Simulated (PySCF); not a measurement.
# What different calculations give for C4H7Cl (SMILES C[C@@H]1C[C@H]1Cl)

**Molecular properties.** Dipole moment: 2.07 D (B3LYP/def2-TZVP, PySCF) [1]. Dipole moment: 2.01 D (PBE/def2-TZVP, PySCF) [1]. Highest occupied level: -7.40 eV (B3LYP/def2-TZVP, PySCF) [1]. Highest occupied level: -6.32 eV (PBE/def2-TZVP, PySCF) [1]. Mean static polarisability: 59.3 bohr³ (B3LYP/def2-TZVP, PySCF) [1]. Mean static polarisability: 60.5 bohr³ (PBE/def2-TZVP, PySCF) [1]. Orbital gap: 7.88 eV (B3LYP/def2-TZVP, PySCF) [1]. Orbital gap: 5.98 eV (PBE/def2-TZVP, PySCF) [1].

[1] gas phase, geometry TPSSh-D3(BJ)/def2-SVP.

Levels differ between rows, so values are not all on one footing.
